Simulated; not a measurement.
## MgS: stiffness from a series of strains

```xyz
2
Lattice="0.0000 2.6016 2.6016 2.6016 0.0000 2.6016 2.6016 2.6016 0.0000" Properties=species:S:1:pos:R:3 pbc="T T T"
Mg    0.0000    0.0000    0.0000
S     2.6016    2.6016    2.6016
```

Atoms are numbered in the order listed.

The cell is COD entry 9008672, as deposited and not checked against the literature; nothing was relaxed.

These are results of an electronic-structure code, DFT, PBEsol, all-electron LAPW, scalar-relativistic, not measurements.

Settings: a Γ-centred 10×10×10 k mesh, Fermi–Dirac smearing of 0.03 eV, basis error target 0.25 meV/atom, no spin polarisation.

The strain is applied along the Cartesian axes of the cell as listed (γ is the engineering shear, twice εxy = εyz = εzx). Fractional coordinates are held (clamped ions).

σ is the change of stress from the unstrained cell, whose pressure is -0.96 GPa (positive in compression); in σ tension is positive, so slopes are stress–strain coefficients at that pressure.

Only quantities that a quadratic follows smoothly over the whole series are listed; rougher ones are left out.

```
      γ  σxy (GPa)
-0.0200      -1.04
-0.0100      -0.53
 0.0000       0.00
 0.0200       1.10
```

Q: Fit the series and read off the stiffness at zero strain.

A: Least-squares fits y = p0 + p1 x + p2 x² to the rows give σxy (GPa): p1 = 53.5, p2 = 77. So C44 (clamped ions) = 54 GPa.

Q: One run, at γ = 0.0100, is withheld. Predict its row.

A: The fits give 0.54; the run gave 0.54.

Run times: 5 timed runs behind this (inputs of 2 atoms) took 7.5 to 8.8 s of wall time each (median 7.7 s), on one thread of Arm Neoverse V2 or Intel Xeon 6975P-C (Granite Rapids). Launch command: `dft run input.yaml --threads 1 --pin off --max-ram 3072MiB --backend cpu --events-out ev --progress --plain --runs-dir out`. The hosts were shared, so the times are rough. The program was a development build.
